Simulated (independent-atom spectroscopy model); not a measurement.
## X-ray reflectivity of WSe₂ / Ni / IrO₂ / Si

Simulated: specular X-ray reflectivity by Parratt recursion with Névot-Croce roughness and Henke factors; no beam divergence or background; θ is the grazing angle of incidence, not 2θ. Photon energy 10000 eV; layers from the top.

```tsv
layer	density (g/cm³)	thickness (nm)	roughness of its top (nm)
WSe₂	8.22	26.6	0.2
Ni	7.69	1.64	0.55
IrO₂	11.12	13.4	0.55
Si	2.33	substrate	0.97
```

| θ (°) | log₁₀ R |
| --- | --- |
| 0.07 | -0.01 |
| 0.09 | -0.01 |
| 0.11 | -0.02 |
| 0.13 | -0.02 |
| 0.15 | -0.02 |
| 0.17 | -0.03 |
| 0.19 | -0.03 |
| 0.21 | -0.04 |
| 0.23 | -0.05 |
| 0.25 | -0.06 |
| 0.27 | -0.09 |
| 0.29 | -0.19 |
| 0.31 | -1.21 |
| 0.33 | -0.40 |
| 0.35 | -1.49 |
| 0.37 | -0.86 |
| 0.39 | -1.02 |
| 0.41 | -1.91 |
| 0.43 | -1.44 |
| 0.45 | -2.12 |
| 0.47 | -1.81 |
| 0.49 | -1.43 |
| 0.51 | -1.77 |
| 0.53 | -3.39 |
| 0.55 | -1.98 |
| 0.57 | -1.90 |
| 0.59 | -2.45 |
| 0.61 | -2.55 |
| 0.63 | -2.19 |
| 0.65 | -2.43 |
| 0.67 | -3.19 |
| 0.69 | -2.52 |
| 0.71 | -2.32 |
| 0.73 | -2.62 |
| 0.75 | -3.39 |
| 0.77 | -2.82 |
| 0.79 | -2.62 |
| 0.81 | -2.89 |
| 0.83 | -3.32 |
| 0.85 | -2.99 |
| 0.87 | -2.89 |
| 0.89 | -3.16 |
| 0.91 | -3.43 |
| 0.93 | -3.13 |
| 0.95 | -3.06 |
| 0.97 | -3.34 |
| 0.99 | -3.61 |
| 1.01 | -3.31 |
| 1.03 | -3.20 |
| 1.05 | -3.40 |
| 1.07 | -3.72 |
| 1.09 | -3.58 |
| 1.11 | -3.45 |
| 1.13 | -3.54 |
| 1.15 | -3.68 |
| 1.17 | -3.64 |
| 1.19 | -3.63 |
| 1.21 | -3.78 |
| 1.23 | -3.92 |
| 1.25 | -3.77 |

The reflectivity stays below one half from 0.31° on. Away from its ends the grid shows 14 minima deeper than 0.02 in log₁₀ R, and log₁₀ R is -3.8 at 1.25°.
